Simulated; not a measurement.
An input:

Input:
```yaml
crystal:
  lattice:
    - [1.7733492595, -6.7790099758, 0.0]
    - [1.7733492595, 6.7790099758, 0.0]
    - [0.0, 0.0, 3.5803070509]
  atoms:
    - { symbol: Ti, position: [0.8968627405, 0.1031372595, 0.75] }
    - { symbol: Ti, position: [0.1031372595, 0.8968627405, 0.25] }
    - { symbol: Si, position: [0.5591506831, 0.4408493169, 0.75] }
    - { symbol: Si, position: [0.4408493169, 0.5591506831, 0.25] }
    - { symbol: Si, position: [0.2497774675, 0.7502225325, 0.75] }
    - { symbol: Si, position: [0.7502225325, 0.2497774675, 0.25] }
kpoints:
  mp_grid: { grid: [12, 12, 11] }
basis: { xc_grid: 2 }
hamiltonian:
  xc: pbe
  pseudopotentials: { paw: { folder: ./paw }, kind: paw }
scf:
  occupations: { method: gaussian, width: 0.05 }
relax:
  f_tol: 0.01
  max_steps: 60
  cell: { stress_tol: 0.015 }
output: { eigenvalues: true }
```

Q: How many symmetry operations and irreducible k-points will the run report?

A: 8 operations, 258 of 1584 k-points.

Q: With a cutoff of 420 eV, how many plane waves at Γ?

A: 1685.

It took around 110 core-seconds (rough) on shared server cores.

Space group Cmcm. The PBE relaxation kept the symmetry of its start. No spin polarisation was allowed.

Potentials: the earlier of the program's two PAW sets.

The program is a plane-wave DFT code.
